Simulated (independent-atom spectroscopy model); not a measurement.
Simulated: angle-resolved photoelectron peak ratio of a uniform film on a substrate, with effective attenuation lengths from TPP-2M inelastic mean free paths (nominal band gaps) corrected for elastic scattering by the single-scattering albedo, Dirac-Hartree-Slater cross sections, magic-angle geometry in the dipole approximation. Angles are from the surface normal. Film MoS₂ (4.97 g/cm³) on MgO (3.58 g/cm³), photon energy 9251.7 eV, peaks S 1s (film) and Mg 1s (substrate).

Attenuation lengths: 8.75 nm for the film peak in the film, 10.1 nm for the substrate peak in the film and 12.8 nm in the substrate.

**Question.** The model is R = R∞·[1 − exp(−d/(L_f cos θ))]/exp(−d/(L_s cos θ)), with L_f and L_s the lengths of the film and substrate peaks in the film, and R∞ = 1.491 the ratio of the two bulk signals. How thick is the film?

```tsv
emission angle (°)	film/substrate ratio
0	1.55
10	1.58
20	1.69
30	1.89
40	2.25
45	2.53
50	2.92
55	3.51
```

**Answer.** d = 6.7 nm. At normal emission 1 − exp(−d/L_f) = 0.535 and exp(−d/L_s) = 0.514, which gives R ≈ 1.55.
